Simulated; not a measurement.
AlAs (zinc blende)

Space group F-43m (No. 216); a = b = c = 5.6780 Å, α = β = γ = 90.00°

```json
[
 {"atom": "As", "site": "4c", "symmetry": "-43m", "x": "0.2500", "y": "0.2500", "z": "0.2500"},
 {"atom": "Al", "site": "4a", "symmetry": "-43m", "x": "0.0000", "y": "0.0000", "z": "0.0000"}
]
```
(The calculation used a cell of 2 atoms; values per cell refer to that cell.)

The volume is varied about the relaxed value V₀ at fixed cell shape. Symmetry pins the atoms to their sites.

All values below come from r2SCAN (plane waves to 500 eV, PAW, scalar-relativistic). k mesh 10×10×10 (Γ-centred), Fermi-Dirac smearing 0.05 eV. Energies are smeared free energies. Compression counts positive. AlAs was relaxed with its symmetry unable to fall. The zero of ΔE is the relaxed starting cell.

Q: Estimate the ΔE (kJ/mol of atoms) and P (GPa) for V/V₀ = 0.933, 0.983, 1.017, 1.033, 1.100.

A: 
| V/V₀ | ΔE (kJ/mol of atoms) | P (GPa) |
|---|---|---|
| 0.933 | 2.62 | 6.05 |
| 0.983 | 0.15 | 1.32 |
| 1.017 | 0.14 | -1.21 |
| 1.033 | 0.55 | -2.32 |
| 1.100 | 4.42 | -5.90 |

(A scan under strain: stresses follow from slopes of the energy per volume, elastic moduli from its curvatures.)
